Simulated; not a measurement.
ZrSe2 (CdI2 type, P-3m1) at seven volumes, DFT-r²SCAN+D4 with PAW potentials, shape and atoms relaxed at each. One row is withheld.

```
V (Å³/atom)  P (GPa)
-----------  -------
23.721          3.65
24.503          2.07
25.286          0.86
26.068          0.00
26.850         -0.57
27.632         -0.87
28.414             ?
```

Task: Fit the shown pressures and predict the withheld one.

Result: P = (3/2)B₀(x^(7/2) − x^(5/2))[1 + (3/4)(B′ − 4)(x − 1)] with x = (V₀/V)^(2/3). Least squares on the six rows gives V₀ = 26.089 Å³/atom, B₀ = 22.7 GPa, B′ = 12.23. At V = 28.414, x = 0.9447 and P = -1.08 GPa. The run itself gave -1.10 GPa.

The cell was relaxed with r²SCAN+D4 under the symmetry of its start; phonons on a q-mesh show no instability. The run is not spin-polarised.

Potentials: the later of the program's two PAW sets.
